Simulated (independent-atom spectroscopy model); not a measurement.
Calculated thin-foil intensities (RBEB ionisation, xraylib yields and rates) for an ideal detector. Only a fixed set of main lines is modelled (Kα, Kβ; from Sc Lℓ, Lη, Lα, Lβ1-4,6,15, Lγ1-3; from Gd Mα and Mβ, which are rough), and Siegbahn partners within 80 eV are merged at their weighted mean. Lines under 0.5 % are left out. Conditions: 100 keV beam, spectrum up to 40 keV.

Question: Every element of the compound shows at least one peak. Which elements are present, and in what ratio?

```
energy (keV)  relative intensity
       0.884                 2.2
       0.907                0.77
       1.012                38.2
       1.035                14.9
       1.107                 2.0
       3.335                 3.8
       3.606                 1.3
       3.768               100.0
       3.954                 2.5
       4.029                44.9
       4.101                18.3
       4.173                0.79
       4.302                13.3
       4.331                0.81
       4.465                65.9
       4.572                 6.1
       4.827                29.2
       4.829                 3.8
       4.897                11.5
       4.994                0.57
       5.157                10.4
       5.531                 4.7
       5.804                 2.6
       8.631                30.8
       9.572                 4.2
      27.202                 6.5
      27.472                12.1
      30.978                 3.5
      31.704                0.68
      31.817                 3.0
      32.194                 5.6
      36.353                 1.7
```

In this model the signal per atom, relative to the largest, is 1.00 for the peak at 1.012, 0.873 for the peak at 3.768, 0.863 for the peak at 4.465.

Answer: Ba₂ZnTe₃. Assignments: 0.884 Zn Lℓ, 0.907 Zn Lη, 1.012 Zn Lα1,2, 1.035 Zn Lβ1, 1.107 Zn Lβ3,4, 3.335 Te Lℓ, 3.606 Te Lη, 3.768 Te Lα1,2, 3.954 Ba Lℓ, 4.029 Te Lβ1, 4.101 Te Lβ3,4, 4.173 Te Lβ6, 4.302 Te Lβ2,15, 4.331 Ba Lη, 4.465 Ba Lα1,2, 4.572 Te Lγ1, 4.827 Ba Lβ1, 4.829 Te Lγ2,3, 4.897 Ba Lβ3,4, 4.994 Ba Lβ6, 5.157 Ba Lβ2,15, 5.531 Ba Lγ1, 5.804 Ba Lγ2,3, 8.631 Zn Kα1,2, 9.572 Zn Kβ1,3, 27.202 Te Kα2, 27.472 Te Kα1, 30.978 Te Kβ1,3, 31.704 Te Kβ2, 31.817 Ba Kα2, 32.194 Ba Kα1, 36.353 Ba Kβ1,3. Intensity over signal per atom gives Zn 38.2/1.00 ≈ 38, Te 100.0/0.873 ≈ 110, Ba 65.9/0.863 ≈ 76, in the ratio 1 : 3 : 2.
